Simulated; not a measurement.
## Phonons of Ce2O2S-type Cm2SeO2

Computed with an electronic-structure code (plane waves, PAW, 420 eV cutoff): PBEsol, scalar-relativistic, collinear spin, Gaussian smearing of 0.05 eV; PAW files: the program's generated set soft_2.

```xyz
5
Lattice="3.9038 0.0000 0.0000 -1.9519 3.3808 0.0000 0.0000 0.0000 6.8893" Properties=species:S:1:pos:R:3 pbc="T T T"
Cm    0.0000    2.2539    1.9781
Cm    1.9519    1.1269    4.9113
O     0.0000    2.2539    4.3081
O     1.9519    1.1269    2.5812
Se    0.0000    0.0000    0.0000
```

This is a trial structure made by placing the elements on a prototype's sites, so it needn't be the stable form.

Moments typed, the run going on from the state of an earlier one (μB, in the order of the atoms): 6.89, 6.89, 0.0, 0.0, 0.0.

The spin moment ends at 14.00 μB for each cell as shown.

Force constants come from finite displacements in a 2×2×1 supercell (the unit cell's 8×8×4 k-mesh, folded to it); the long-range dipole term is not included. Masses typed (u): Cm 247.0. Points in reciprocal vectors of this cell: Γ = (0.000, 0.000, 0.000), M = (0.500, 0.000, 0.000), K = (0.333, 0.333, 0.000), A = (0.000, 0.000, 0.500), L = (0.500, 0.000, 0.500), H = (0.333, 0.333, 0.500).

The supercell isn't repeated along every axis, so wave vectors with a part along such an axis can't be had from it and are left out, and thermodynamic sums miss that dispersion.

Problem. Is the structure dynamically stable along this path, and where does the spectrum end?

Solution. Yes: no branch is imaginary beyond numerical noise. The highest frequency is 474 cm⁻¹, at M. Points that don't fit the supercell are interpolated. The crystal has a gap, so without the dipole term Γ lacks its LO–TO splitting and the top of the spectrum may be off.

Frequencies at the named points (cm⁻¹, imaginary ones negative):
```tsv
point	ω (cm⁻¹)
Γ	0 0 0 80 80 127 127 148 160 325 325 386 386 386 405
M	72 88 88 89 135 136 144 154 157 284 317 332 381 432 474
K	81 81 101 130 131 131 147 147 148 300 300 331 425 436 436
```

Problem. What does the harmonic approximation give for the vibrational free energy, entropy and heat capacity?

Solution. Zero-point energy 40.1 meV/atom.
```tsv
T (K)	F_vib (meV/atom)	S (J/K per mole of atoms)	C_V (J/K per mole of atoms)
100	35.8	10.7	13.5
200	18.3	22.3	19.8
300	-9.5	30.9	22.3
400	-45.1	37.5	23.4
500	-86.7	42.8	23.9
600	-133.4	47.2	24.2
700	-184.3	50.9	24.4
800	-238.7	54.2	24.5
900	-296.4	57.1	24.6
1000	-356.9	59.7	24.7
```

The highest mode, 474 cm⁻¹, is worth 680 K. At 300 K the heat capacity has reached 89 % of the classical limit 3R = 24.9 J/K per mole of atoms, since the stiffer modes are still partly frozen out.

Semilocal functionals without a U place occupied f levels too high and empty ones too low, so gaps that touch them come out too small. These numbers lack spin–orbit coupling. The program found that the saved state from which it went on wasn't the lowest. Site moments are of spin, integrated over atomic spheres. Only parallel moments were tried, so the real magnetic order may be another.

The PBEsol phonon run behind this took 5.5 min of wall time on 4 threads (processor not recorded). The program was a development build.
